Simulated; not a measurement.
ZrCl$_{2}$:
Space group R3m, hexagonal axes (No. 160); a = b = 3.3965 Å, c = 19.6960 Å, α = β = 90.00°, γ = 120.00°

```
atom  site  symmetry       x       y       z
----  ----  --------  ------  ------  ------
Zr      3a        3m  0.0000  0.0000  0.9999
Cl      3a        3m  0.0000  0.0000  0.5797
Cl      3a        3m  0.0000  0.0000  0.7534
```
(The calculation used a cell of 3 atoms; values per cell refer to that cell.)

Relaxed at zero pressure with r²SCAN+D4 (plane waves, PAW).

The volume is lowered by 6 % and shape and atoms relax at that volume. What pressure results, and how do the axes share the change?

2.3 GPa; a -0.9 %, b -0.9 %, c -4.3 %; the energy rises by 8 meV/atom.

The gap sampled on the k-mesh is 1.04 eV before. And after?

1.02 eV.

Give the new structure.


Space group R3m, hexagonal axes (No. 160); a = b = 3.3661 Å, c = 18.8496 Å, α = β = 90.00°, γ = 120.00°

```
atom  site  symmetry       x       y       z
----  ----  --------  ------  ------  ------
Zr      3a        3m  0.0000  0.0000  0.9999
Cl      3a        3m  0.0000  0.0000  0.5760
Cl      3a        3m  0.0000  0.0000  0.7572
```

The phase is kept; no other phase was compared at this pressure.

The workflow started from a Materials Project entry (that database holds measured and hypothetical structures alike); the Crystallography Open Database files this formula in space group No. 160, but the cells were not matched. Whether it is the stable phase at ambient conditions was not checked. The r²SCAN+D4 relaxation kept the symmetry of its start; whether a distortion lowers the energy is not shown. No spin polarisation was allowed. Spin–orbit coupling is left out wherever it is not named.

Potentials: the later of the program's two PAW sets.
